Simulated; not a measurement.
Polymorphs of Al₂Ru, each relaxed with DFT-PBEsol with PAW potentials:

A: MoSi2 or CaC2 type (I4/mmm)
a = 3.1214 Å, b = 3.1214 Å, c = 8.4225 Å, α = 90.00°, β = 90.00°, γ = 90.00°

```
atom  site  symmetry       x       y       z
----  ----  --------  ------  ------  ------
Al      4e       4mm  0.0000  0.0000  0.3409
Ru      2a     4/mmm  0.0000  0.0000  0.0000
```

B: Fddd
a = 4.701 Å, b = 7.976 Å, c = 8.770 Å, α = β = γ = 90.00°

```csv
atom,site,symmetry,x,y,z
Al,16f,.2.,0.0000,0.1711,0.0000
Ru,8b,222,0.5000,0.5000,0.5000
```

Problem. Rank these by energy per atom at 0 K (lowest first), as PBEsol gives it.

Solution. B (+0 meV/atom), A (+29 meV/atom)

Problem. Give each one's gap.

Solution. A no gap; B 0.08 eV.

Standing as an ambient phase not checked: A; B. All cells were relaxed under the symmetry of their starts (and spin orders); stability against distortions was not tested throughout. Rows with no word on spin ran without spin polarisation. Spin–orbit coupling is left out wherever it is not named.

Energies hold the estimated change up to a 700 eV cutoff; steps of a few meV lie near the error of the meshes.

Potentials: the later of the program's two PAW sets.
